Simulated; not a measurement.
```yaml
crystal:
  lattice:
    - [4.1959074785, 0.0, 0.0]
    - [-2.0979537392, 3.6337624683, 0.0]
    - [0.0, 0.0, 6.8719276821]
  atoms:
    - { symbol: Cm, position: [0.6666666667, 0.3333333333, 0.0], spin: 6.0 }
    - { symbol: Cm, position: [0.3333333333, 0.6666666667, 0.5], spin: 6.0 }
    - { symbol: C, position: [0.6666666667, 0.3333333333, 0.6252] }
    - { symbol: C, position: [0.3333333333, 0.6666666667, 0.1252] }
basis:
  ecutwfc: 420
  ecutrho_ratio: 4
kpoints:
  mp_grid: { grid: [6, 6, 4] }
hamiltonian:
  xc: pbesol
scf:
  occupations: { method: gaussian, width: 0.05 }
output:
  forces: true
  stress: true
  eigenvalues: true
  populations: true
magnetization:
  spin_polarized: true
```

Task: What does this input ask for?

Result: It asks for a single-point calculation of CmC with PBEsol (scalar-relativistic), a cutoff of 420 eV (density cutoff 4 times that), a Γ-centred 6×6×4 mesh and Gaussian smearing of 0.05 eV, with collinear spin, starting moments 6.00, 6.00, 0.00, 0.00 μB on the atoms in order. Forces, stress and eigenvalues are wanted, and also Löwdin populations.

Task: How large is the problem?

Result: 44 valence electrons, 1997 plane waves at Γ, 12 symmetry operations and 21 irreducible k-points; it took 12 SCF iterations in all.

Launched as:
```sh
dft run input.yaml --threads 4 --pin off --max-ram 4096MiB --backend cpu --events-out ev --progress --plain --runs-dir out
```

Task: About how long does the run take on 4 threads of Arm Neoverse N1, on a shared host, and how much memory does it need?

Result: About 11 s, with a peak of 0.47 GiB.

The cell came from substitution into a structure type; whether the compound takes it is for experiment to say.
